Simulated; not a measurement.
Given:

Cs3Sb:
```cif
data_Cs12Sb4
_chemical_formula_sum 'Cs12 Sb4'
_space_group_name_H-M_alt 'Fm-3m'
_space_group_IT_number 225
_space_group_name_Hall '-F 4 2 3'
_cell_length_a 9.33768
_cell_length_b 9.33768
_cell_length_c 9.33768
_cell_angle_alpha 90.000
_cell_angle_beta 90.000
_cell_angle_gamma 90.000
loop_
_atom_site_label
_atom_site_type_symbol
_atom_site_symmetry_multiplicity
_atom_site_Wyckoff_symbol
_atom_site_fract_x
_atom_site_fract_y
_atom_site_fract_z
_atom_site_occupancy
Cs1 Cs 8 c 0.25000 0.25000 0.25000 1
Cs2 Cs 4 b 0.50000 0.50000 0.50000 1
Sb1 Sb 4 a 0.00000 0.00000 0.00000 1
```
(The calculation used a cell of 4 atoms; values per cell refer to that cell.)

This is the PBE-relaxed structure.

### Question
All from PBE in a plane-wave PAW code, unless another level is named. Give the band gap.

### Answer
0.62 eV (indirect).

### Question
Give the conduction-band minimum.

### Answer
at Γ.

### Question
And the valence-band maximum?

### Answer
at X.

The workflow started from a Materials Project entry (that database holds measured and hypothetical structures alike); the Crystallography Open Database copy checked does not list it. Whether it is the stable phase at ambient conditions was not checked. Symmetry was held in the PBE relaxation; its stability against distortions is not shown here. Spin–orbit coupling is left out wherever it is not named.

Potentials: the later of the program's two PAW sets.
